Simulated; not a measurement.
AlPd3N (anti-perovskite, Pm-3m), PBEsol (plane waves, PAW), all energies at zero smearing, with the estimated change up to a 700 eV cutoff added, with one set of potentials and settings (totals compare only within such a set). Cell of 5 atoms (1 Al, 3 Pd, 1 N): -21623.194 eV.

```csv
element,reference phase,E (eV/atom)
Al,"Fm-3m, 1 atoms in the cell",-524.5507
Pd,"Fm-3m, 1 atoms in the cell",-6906.6520
N,"P2_13, 8 atoms in the cell",-378.4882
```

Formation energy per atom, worked out: (-21623.194 − 1×(-524.5507) − 3×(-6906.6520) − 1×(-378.4882))/5 = -0.040 eV/atom (-4 kJ per mol of atoms), at 0 K, without zero-point energy or fitted corrections.

The start of the workflow was typed in or built on a structure type; neither database checked (COD, Materials Project) lists it. Its standing as an ambient phase is unchecked. The PBEsol relaxation kept the symmetry of its start. At this level the phase is dynamically unstable (imaginary phonons). No spin polarisation was allowed. The references are the lowest solids computed at this level, not always the standard phases (solids in place of the gases).

Potentials: the later of the program's two PAW sets.
